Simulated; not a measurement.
A starting guess for Ir:

```
CELL_PARAMETERS angstrom
      0.00000     1.92000     1.92000
      1.92000     0.00000     1.92000
      1.92000     1.92000     0.00000
ATOMIC_POSITIONS crystal
  Ir 0.00000 0.00000 0.00000
```

### Question
What pressure does the unnamed program at the r²SCAN+D4 level (PAW) find here?

### Answer
-1.5 GPa.

### Question
Cell and atoms are relaxed under the start's symmetry. What changes?

### Answer
The volume shrinks by 0.4 % and the energy changes by 0 meV/atom; space group Fm-3m. Structure at the end of this first relaxation, on a 15×15×15 k-mesh:
```
CELL_PARAMETERS angstrom
      0.00000     1.91750     1.91750
      1.91750     0.00000     1.91750
      1.91750     1.91750     0.00000
ATOMIC_POSITIONS crystal
  Ir 0.00000 0.00000 0.00000
```

The r²SCAN+D4 relaxation kept the symmetry of its start. The run is not spin-polarised. The pairwise dispersion correction was not fitted to metals. Spin–orbit coupling is left out wherever it is not named.

Potentials: the later of the program's two PAW sets.
